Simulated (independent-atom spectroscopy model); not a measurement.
# Simulated characterisation of Ba₂SrIrO₆

Density 6.91 g/cm³ (from a cell in the Crystallography Open Database); formula mass 651 g/mol; mass fractions Ba 42.2 %, Sr 13.5 %, Ir 29.5 %, O 14.8 %.

**Photoelectron survey.** Peak areas are calculated for a homogeneous solid (computed cross sections, dipole angular factors, TPP-2M paths, tabulated binding energies of the elements, no chemical shifts). The TPP-2M gap parameter is set to 0, which shortens the paths if the solid is an insulator. Listed are full shells bound by more than 14 eV, with kinetic energy above 150 eV and area above 1 % of the strongest (a doublet is listed only if both partners pass the cuts on binding and kinetic energy, and then whole if its stronger partner passes 1 %); Auger lines and the 2s levels of N, O and F are left out, and shallow levels are bands in real solids.

Conditions: photon energy 1486.7 eV, 90° between source and analyser.

Peaks as binding energy (eV) (assignment, relative intensity): 14.8 (Ba 5p3/2, 3.1), 17.0 (Ba 5p1/2, 1.5), 20.1 (Sr 4p3/2, 1.9), 21.6 (Sr 4p1/2, 0.99), 30.3 (Ba 5s, 1.7), 38.9 (Sr 4s, 1.2), 48.0 (Ir 5p3/2, 3.6), 60.8 (Ir 4f7/2, 25.2), 63.0 (Ir 5p1/2, 1.6), 63.8 (Ir 4f5/2, 19.9), 89.9 (Ba 4d5/2, 23.6), 92.6 (Ba 4d3/2, 16.4), 95.2 (Ir 5s, 1.7), 134.2 (Sr 3d5/2, 9.5), 136.0 (Sr 3d3/2, 6.6), 178.6 (Ba 4p3/2, 18.9), 192.0 (Ba 4p1/2, 9.2), 253.5 (Ba 4s, 7.9), 270.0 (Sr 3p3/2, 14.2), 280.3 (Sr 3p1/2, 7.3), 296.3 (Ir 4d5/2, 32.3), 311.9 (Ir 4d3/2, 21.7), 358.7 (Sr 3s, 6.2), 495.8 (Ir 4p3/2, 15.2), 532.0 (O 1s, 50.4), 577.8 (Ir 4p1/2, 5.4), 691.1 (Ir 4s, 4.7), 780.5 (Ba 3d5/2, 100.0), 795.7 (Ba 3d3/2, 67.8), 1063.0 (Ba 3p3/2, 34.6), 1137.0 (Ba 3p1/2, 13.9), 1293.0 (Ba 3s, 8.0).

**Electron mean free paths.** Calculated: TPP-2M for λ, Dirac partial waves of free atoms for elastic scattering, and the effective attenuation length L = λ(1 − 0.738 ω), ω being the single-scattering albedo. The TPP-2M gap parameter is set to 0, which shortens the paths if the solid is an insulator. Both formulas are extrapolated above 2 keV.

TPP-2M valence count per formula unit: 51; free-electron plasmon energy 21.2 eV.

| energy (eV) | inelastic λ (nm) | elastic (nm) | transport (nm) | albedo | attenuation length (nm) |
| --- | --- | --- | --- | --- | --- |
| 100 | 0.490 | 0.250 | 0.864 | 0.362 | 0.359 |
| 300 | 0.808 | 0.466 | 1.90 | 0.299 | 0.630 |
| 500 | 1.13 | 0.618 | 2.85 | 0.284 | 0.892 |
| 561 | 1.22 | 0.659 | 3.18 | 0.278 | 0.971 |
| 1000 | 1.86 | 0.914 | 5.68 | 0.247 | 1.52 |
| 1400 | 2.41 | 1.11 | 8.41 | 0.222 | 2.01 |
| 2240 | 3.48 | 1.48 | 15.1 | 0.187 | 3.00 |
| 10000 | 12.0 | 3.88 | 125 | 0.087 | 11.2 |

**X-ray optical constants.** Calculated from Henke scattering factors for independent atoms, n = 1 − δ + iβ; rough below about 100 eV and near edges. The attenuation length counts photoabsorption alone, and no critical angle is given where β exceeds 0.3 δ.

```tsv
hν (eV)	δ	β	attenuation length (μm)	critical angle (°)
131	3.757e-02	1.795e-02	0.0420	–
407	3.413e-03	1.725e-03	0.140	–
524.9	2.060e-03	9.869e-04	0.190	–
1253.6	5.920e-04	2.275e-04	0.346	–
2830	1.374e-04	3.372e-05	1.03	0.950
2984.3	1.248e-04	2.888e-05	1.14	0.905
6930.3	2.441e-05	3.126e-06	4.55	0.400
9251.7	1.385e-05	1.106e-06	9.65	0.302
12398.4	7.659e-06	5.243e-07	15.2	0.224
```

The total electron density is 1.76 per Å³.
